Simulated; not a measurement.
# Two states of MnS

```yaml
crystal:
  lattice:
    - [5.29496, 2.64748, 2.64748]
    - [2.64748, 5.29496, 2.64748]
    - [2.64748, 2.64748, 5.29496]
  atoms:
    - { symbol: Mn, position: [0.00000, 0.00000, 0.00000] }
    - { symbol: Mn, position: [0.50000, 0.50000, 0.50000] }
    - { symbol: S, position: [0.25000, 0.25000, 0.25000] }
    - { symbol: S, position: [0.75000, 0.75000, 0.75000] }
```

Method: PBE, with U_eff = 2.45 eV on Mn d (all-electron-ortho-atomic projectors); PAW, plane waves to 420 eV, 6×6×6 Γ-centred mesh, gaussian occupations (width 0.0784 eV), atoms fixed.

State A: Mn1 up, Mn2 up (collinear spin). State B: Mn1 up, Mn2 down (collinear spin).

Compare the two self-consistent states.

State B is lower by 36.6 meV an atom at zero smearing.

```json
{"state": "A", "free energy (meV/atom)": "36.6", "largest moment in a small sphere (μB)": "4.50", "net moment (μB/cell)": "10.00", "gap on mesh (eV)": "0.51", "pressure (GPa)": "-0.7", "largest force (eV/Å)": "0.00"}
{"state": "B", "free energy (meV/atom)": "0.0", "largest moment in a small sphere (μB)": "4.40", "net moment (μB/cell)": "0.00", "gap on mesh (eV)": "2.05", "pressure (GPa)": "-2.5", "largest force (eV/Å)": "0.00"}
```

Origin: a known structure type with other elements, at an estimated volume, so it need not be a known compound.

Run times: of two timed runs behind this (inputs of 4 atoms), the shorter needed 41 s of wall time and the longer 45 s, on one thread (processor not recorded). The program was a development build.
